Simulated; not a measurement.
Consider the following.

GaNi3C:
Space group Pm-3m (No. 221); a = b = c = 3.783 Å, α = β = γ = 90.00°

```csv
atom,site,symmetry,x,y,z
Ga,1a,m-3m,0.0000,0.0000,0.0000
C,1b,m-3m,0.5000,0.5000,0.5000
Ni,3c,4/mm.m,0.0000,0.5000,0.5000
```

This is the PBE-relaxed structure.

Question: All from PBE (plane waves, PAW), unless another level is named. Give the electronic character.

Answer: metallic (no gap).

Question: And the density of states at the Fermi level?

Answer: 0.49 states/eV per atom (mean over ±0.08 eV).

Question: Next, the formation energy from the elements (no fitted shifts)?

Answer: -0.072 eV/atom.

Question: Next, the gap with spin–orbit coupling?

Answer: none (metallic).

The cell is a constructed one: a structure type filled with these elements; the Crystallography Open Database copy checked does not list it. Whether it is the stable phase at ambient conditions was not checked. The cell was relaxed with PBE under the symmetry of its start; whether a distortion lowers the energy is not shown. The workflow began spin-polarised and lost its moments. The references are the lowest solids computed at this level, not always the standard phases. Spin–orbit coupling is left out wherever it is not named.

Potentials: the earlier of the program's two PAW sets.
